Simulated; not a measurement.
Question: Monolayer Mo2ZrC2O2 (ordered double-metal MXene-type, P-3m1 in the vacuum cell, 7 atoms) is relaxed with DFT-r²SCAN+D4 with PAW potentials. What in-plane lattice and thickness result?

Answer: a = 3.008 Å; 7.76 Å between the outermost nuclei.

Electronic character: no gap, with almost no states at the Fermi level. Work function: 6.76 eV. Gap with spin–orbit coupling: about 0.07 eV on the mesh and path. Bader charges: O -1.02, Mo +1.73, C -1.67, Zr +1.92 e.

The layer was typed in or built on a layer type; whether it exists free-standing was not checked. The cell was relaxed with r²SCAN+D4 under the symmetry of its start; its stability against distortions is not shown here. No spin polarisation was allowed. No Hubbard U is applied. A small band overlap can be real or an error of a semilocal functional. Spin–orbit coupling is left out wherever it is not named.

Potentials: the later of the program's two PAW sets.
